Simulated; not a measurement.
Ca2BeN2 in space group I4/mmm (No. 139; Ca on 4e, Be on 2a, N on 4e) at seven volumes, plane-wave PAW r²SCAN, shape and atoms relaxed at each. One row is withheld.

```tsv
V (Å³/atom)	P (GPa)	gap on the k-mesh (eV)
13.153	?	?
13.587	6.51	1.56
14.020	3.00	1.51
14.454	0.00	1.46
14.888	-2.57	1.41
15.321	-4.75	1.37
15.755	-6.60	1.32
```

Q: Fit the shown pressures and predict the withheld one.

A: Third-order Birch–Murnaghan: P = (3/2)B₀(x^(7/2) − x^(5/2))[1 + (3/4)(B′ − 4)(x − 1)] with x = (V₀/V)^(2/3). Least squares on the six rows gives V₀ = 14.453 Å³/atom, B₀ = 92.22 GPa, B′ = 4.32. At V = 13.153, x = 1.0649 and P = 10.66 GPa. The run itself gave 10.60 GPa.

Q: Do the same for the gap.

A: A parabola in y = ln(V/V₀) gives E_g = 1.46 + (-1.6)y + (0)y² eV; at y = -0.0943 that is 1.61 eV. The run gave 1.60 eV.

The start of the workflow was typed in or built on a structure type; neither database checked (COD, Materials Project) lists it. Whether it is the stable phase at ambient conditions was not checked. Symmetry was held in the r²SCAN relaxation; its stability against distortions is not shown here.

Potentials: the earlier of the program's two PAW sets. The files were generated under PBE; for other functionals the program regenerates the frozen cores, and for LDA and PBEsol the local potential too.
